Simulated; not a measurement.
Ti$_{3}$AlC:
Space group Pm-3m (No. 221); a = 4.1053 Å, b = 4.1053 Å, c = 4.1053 Å, α = 90.00°, β = 90.00°, γ = 90.00°

```csv
atom,site,symmetry,x,y,z
Ti,3c,4/mm.m,0.0000,0.5000,0.5000
Al,1a,m-3m,0.0000,0.0000,0.0000
C,1b,m-3m,0.5000,0.5000,0.5000
```

Relaxed with LDA (plane waves, PAW). Indices refer to the conventional cell of Pm-3m, a = 4.105 Å, b = 4.105 Å, c = 4.105 Å, α = 90.00°, β = 90.00°, γ = 90.00°.

Q: Simulate the powder diffraction pattern (Cu Kα, λ = 1.54184 Å; lines above 1 %) up to 2θ = 90°.

A: Simulated powder pattern, Cu Kα, λ = 1.54184 Å (kinematic, ideal powder, no thermal factors, no anomalous dispersion; the 30 strongest lines at most, above 1 %, up to 2θ = 90°):

```tsv
2θ (°)	d (Å)	I/Imax (%)	hkl
21.65	4.105	14	(100)
37.96	2.370	100	(111)
44.12	2.053	60	(200)
49.66	1.836	4.2	(210)
64.16	1.451	35	(220)
68.58	1.368	1.5	(221)+(300)
77.04	1.238	32	(311)
81.16	1.185	11	(222)
```

The first step of the workflow began from a Materials Project structure, measured or hypothetical; the Crystallography Open Database copy checked does not list it. Whether it is the stable phase at ambient conditions was not checked. The LDA relaxation kept the symmetry of its start; of distortions, only those at the zone centre were tested. The run is not spin-polarised.

Potentials: the later of the program's two PAW sets.
